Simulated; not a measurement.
Single point with r2SCAN, no spin polarisation. Cutoff 500 eV, PAW datasets, 7×7×7 Γ-centred k mesh, methfessel-paxton filling (width 0.2725 eV).

Computed maps in the lattice plane spanned by b (left to right, 4.94 Å, 15 points from zero) and c (bottom to top, 4.94 Å, 15 points from zero), 90° apart, at height 0.000 along a. The fields are smooth PAW ones with compensation charges, not the true ones near nuclei.

Valence density. Digits on a logarithmic scale: 0 up to 0.03 e/Å³, each further digit a factor of 1.6, 9 from 1.3 e/Å³ up:
```
999522222222599
997422233222479
654333444433345
222334566543322
222346788764322
222457999975422
223468999986432
223468999986432
222457999975422
222346788764322
222334566543322
654333444433345
997422233222479
999522222222599
999622222222699
```

ELF. Ten even steps from '0' (0.00) to '9' (0.86):
```
999300111100399
996002333320069
530024444442003
000245444454200
002454444445420
113444311344431
113444100144431
113444100144431
113444311344431
002454444445420
000245444454200
530024444442003
996002333320069
999300111100399
899500111100599
```

The cell is CaPb$_{3}$. Which atoms lie within 0.2 Å of this plane, and where (fractions of b and c)?

Ca at (0.00, 0.00), Pb at (0.50, 0.50). The whole cell:
```
Ca Pb
1.0
     4.93673    0.00000    0.00000
     0.00000    4.93673    0.00000
     0.00000    0.00000    4.93673
Ca Pb
1 3
Direct
  0.00000 0.00000 0.00000
  0.00000 0.50000 0.50000
  0.50000 0.00000 0.50000
  0.50000 0.50000 0.00000
```

Origin: a known structure type with other elements, at an estimated volume, so it need not be a known compound. Caveats: wide smearing.

Cost: the run behind this (4 atoms in its input) took 31 s on one thread (processor not recorded). The program was a development build.
